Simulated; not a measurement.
CsGeI3:
```
CsGeI3
1.0
    4.25243     2.45514     3.62020
   -4.25243     2.45514     3.62020
    0.00000    -4.91029     3.62020
Cs Ge I
1 1 3
Cartesian
  0.00000   0.00000   6.48566
  0.00000   0.00000   1.37617
  0.00000  -2.42118   2.76625
 -2.09680   1.21059   2.76625
  2.09680   1.21059   2.76625
```

Tensor components refer to the Cartesian frame of this cell.

**Question.** Give the proper piezoelectric stress tensor with relaxed ions from DFT-PBE with PAW potentials.

**Answer.** In C/m², rows x, y, z, Voigt columns; mesh uncertainty up to 0.00.
```
 0.00   0.00   0.00   0.00   0.46   0.17
 0.17  -0.17   0.00   0.46   0.00   0.00
 0.30   0.30   0.71   0.00   0.00   0.00
```

The elastic tensor of the same run (GPa):

```csv
,1,2,3,4,5,6
1,18.1,5.8,4.1,0.5,0.0,0.0
2,5.8,18.1,4.1,-0.5,0.0,0.0
3,4.1,4.1,10.6,0.0,0.0,0.0
4,0.5,-0.5,0.0,4.2,0.0,0.0
5,0.0,0.0,0.0,0.0,4.2,0.5
6,0.0,0.0,0.0,0.0,0.5,6.2
```

**Question.** Convert to strain constants d = e·S.

**Answer.** In pC/N:
```
  0.0    0.0    0.0    0.0  109.1   18.1
  9.0   -9.0    0.0  109.1    0.0    0.0
  1.1    1.1   65.9    0.0    0.0    0.0
```

Space group R3m. The workflow started from a Materials Project entry (that database holds measured and hypothetical structures alike); the Crystallography Open Database files this formula in space group No. 160, but the cells were not matched. Its standing as an ambient phase is unchecked. The cell was relaxed with PBE under the symmetry of its start; of distortions, only those at the zone centre were tested. Spin–orbit coupling is left out wherever it is not named.

Potentials: the later of the program's two PAW sets.
